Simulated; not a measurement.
With plane-wave PAW r²SCAN, BaMg₂P₂ in the trigonal phase (P-3m1; Ba on 1a, Mg on 2d, P on 2d) relaxes to a = 4.368 Å, c = 7.606 Å. Ba has 6 nearest neighbours from 3.29 Å (octahedral); Mg has 4 nearest neighbours from 2.62 Å (tetrahedral). Its formation energy from the elements is -1.13 eV/atom, with no fitted shifts.

It is gapped at this level: 1.48 eV (indirect). The valence maximum lies at Γ and the conduction minimum at M (3 equivalent valleys). HSE06 on the same cell gives 1.79 eV. Gap from r²SCAN with spin–orbit coupling: 1.46 eV. The electron mass is 0.18, 0.82, 1.5 mₑ (principal values).

An equation-of-state fit gives a bulk modulus of 54.7 GPa. Bader charges are Ba +1.35, Mg +1.60, P -2.28 e.

The workflow started from a Materials Project entry (that database holds measured and hypothetical structures alike); the Crystallography Open Database copy checked does not list it. Whether it is the stable phase at ambient conditions was not checked. Symmetry was held in the r²SCAN relaxation; whether a distortion lowers the energy is not shown. The references are the lowest solids computed at this level, not always the standard phases. Spin–orbit coupling is left out wherever it is not named.

Potentials: the later of the program's two PAW sets.
